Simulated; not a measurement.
Geometry optimisation: input, command and trajectory.

```yaml
crystal:
  lattice:
    - [4.3656151579, 0.0, 0.0]
    - [0.0, 4.3656151579, 0.0]
    - [0.0, 0.0, 4.3207427273]
  atoms:
    - { symbol: Ca, position: [0.0, 0.0, 0.0] }
    - { symbol: Sc, position: [0.0, 0.5, 0.5] }
    - { symbol: Sc, position: [0.5, 0.0, 0.5] }
    - { symbol: Sc, position: [0.5, 0.5, 0.0] }
basis:
  ecutwfc: 420
kpoints:
  mp_grid: { grid: [4, 4, 4] }
hamiltonian:
  xc: pbe
scf:
  occupations: { method: gaussian, width: 0.1 }
  lower_state_search: "off"
output:
  forces: true
  stress: true
  eigenvalues: true
relax:
  adjacent_minimum: "off"
  f_tol: 0.04
  max_steps: 70
  cell: { stress_tol: 0.4 }
```

```bash
dft run input.yaml --threads 1 --pin off --max-ram 2560MiB --backend cpu --events-out ev --progress --plain --runs-dir out
```

All numbers below come from DFT PBE, scalar-relativistic, plane waves, PAW.

Of 5 frames 5 are shown, positions in Å and forces in eV/Å; the SCF threshold varies from step to step. Steps run on the plane waves of an earlier cell, with a Pulay correction in the pressure. The basis is chosen afresh for the last frame, the zero of the energies, and at times for earlier ones too; energy and pressure step there, also at an unchanged geometry.

```xyz
4
Lattice="4.3656 0.0000 0.0000 0.0000 4.3656 0.0000 0.0000 0.0000 4.3207" Properties=species:S:1:pos:R:3:forces:R:3 pbc="T T T" step=1 free_energy_over_end_meV_per_atom=339.52 pressure_GPa=18.43
Ca    0.0000    0.0000    0.0000    0.0000    0.0000    0.0000
Sc    0.0000    2.1828    2.1604    0.0000    0.0000    0.0000
Sc    2.1828    0.0000    2.1604    0.0000    0.0000    0.0000
Sc    2.1828    2.1828    0.0000    0.0000    0.0000    0.0000
4
Lattice="4.5729 0.0000 0.0000 0.0000 4.5729 0.0000 0.0000 0.0000 4.5315" Properties=species:S:1:pos:R:3:forces:R:3 pbc="T T T" step=2 free_energy_over_end_meV_per_atom=92.54 pressure_GPa=8.00
Ca    0.0000    0.0000    0.0000    0.0000    0.0000    0.0000
Sc    0.0000    2.2864    2.2657    0.0000    0.0000    0.0000
Sc    2.2864    0.0000    2.2657    0.0000    0.0000    0.0000
Sc    2.2864    2.2864    0.0000    0.0000    0.0000    0.0000
4
Lattice="4.7587 0.0000 0.0000 0.0000 4.7587 0.0000 0.0000 0.0000 4.7289" Properties=species:S:1:pos:R:3:forces:R:3 pbc="T T T" step=3 free_energy_over_end_meV_per_atom=5.62 pressure_GPa=1.53
Ca    0.0000    0.0000    0.0000    0.0000    0.0000    0.0000
Sc    0.0000    2.3793    2.3645    0.0000    0.0000    0.0000
Sc    2.3793    0.0000    2.3645    0.0000    0.0000    0.0000
Sc    2.3793    2.3793    0.0000    0.0000    0.0000    0.0000
4
Lattice="4.8043 0.0000 0.0000 0.0000 4.8043 0.0000 0.0000 0.0000 4.7869" Properties=species:S:1:pos:R:3:forces:R:3 pbc="T T T" step=4 free_energy_over_end_meV_per_atom=1.22 pressure_GPa=0.17
Ca    0.0000    0.0000    0.0000    0.0000    0.0000    0.0000
Sc    0.0000    2.4022    2.3935    0.0000    0.0000    0.0000
Sc    2.4022    0.0000    2.3935    0.0000    0.0000    0.0000
Sc    2.4022    2.4022    0.0000    0.0000    0.0000    0.0000
4
Lattice="4.8043 0.0000 0.0000 0.0000 4.8043 0.0000 0.0000 0.0000 4.7869" Properties=species:S:1:pos:R:3:forces:R:3 pbc="T T T" step=5 free_energy_over_end_meV_per_atom=0.00 pressure_GPa=0.25
Ca    0.0000    0.0000    0.0000    0.0000    0.0000    0.0000
Sc    0.0000    2.4022    2.3935    0.0000    0.0000    0.0000
Sc    2.4022    0.0000    2.3935    0.0000    0.0000    0.0000
Sc    2.4022    2.4022    0.0000    0.0000    0.0000    0.0000
```

The start puts this composition into another compound's structure type, which needn't suit it. At the end the space group is Pm-3m (tolerance 0.05 Å).

It took 13 s on 1 thread of Arm Neoverse V2 (shared host), peak memory 0.37 GiB.

The k mesh is coarse.